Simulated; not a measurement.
In DFT-r²SCAN with PAW potentials, MgCdS2 in the trigonal phase (P3m1; Cd on 1b, S on 1b, Mg on 1c, S on 1c) relaxes to a = 4.094 Å, c = 6.629 Å. Cd has 4 nearest neighbours from 2.53 Å (tetrahedral); S on 1b has 4 nearest neighbours from 2.47 Å (tetrahedral); Mg has 4 nearest neighbours from 2.46 Å (tetrahedral); S on 1c has 4 nearest neighbours from 2.46 Å (tetrahedral). Its formation energy from the elements is -1.22 eV/atom, with no fitted shifts.

The Kohn–Sham gap is 2.49 eV (direct). The valence maximum lies at Γ and the conduction minimum at Γ. HSE06 on the same cell gives 3.02 eV. Gap from r²SCAN with spin–orbit coupling: 2.47 eV. The electron mass is 0.22, 0.22, 0.23 mₑ (principal values).

An equation-of-state fit gives a bulk modulus of 59.7 GPa. The relaxed-ion elastic constants in GPa are C11 = 86.0, C12 = 50.0, C13 = 43.0, C14 = -0.1, C33 = 93.6, C44 = 16.7. The elastic constants imply a Debye temperature near 269 K. Bader charges are Cd +0.94, S -1.49 to -1.13, Mg +1.68 e.

The start of the workflow was typed in or built on a structure type; neither database checked (COD, Materials Project) lists it. Whether it is the stable phase at ambient conditions was not checked. The r²SCAN relaxation kept the symmetry of its start; its stability against distortions is not shown here. The volume moved by 24 % from the start of the relaxation. The references are the lowest solids computed at this level, not always the standard phases. Scalar-relativistic: spin–orbit coupling is off unless named, which matters more the heavier the elements.

Potentials: the earlier of the program's two PAW sets. The files were generated under PBE; for other functionals the program regenerates the frozen cores, and for LDA and PBEsol the local potential too.
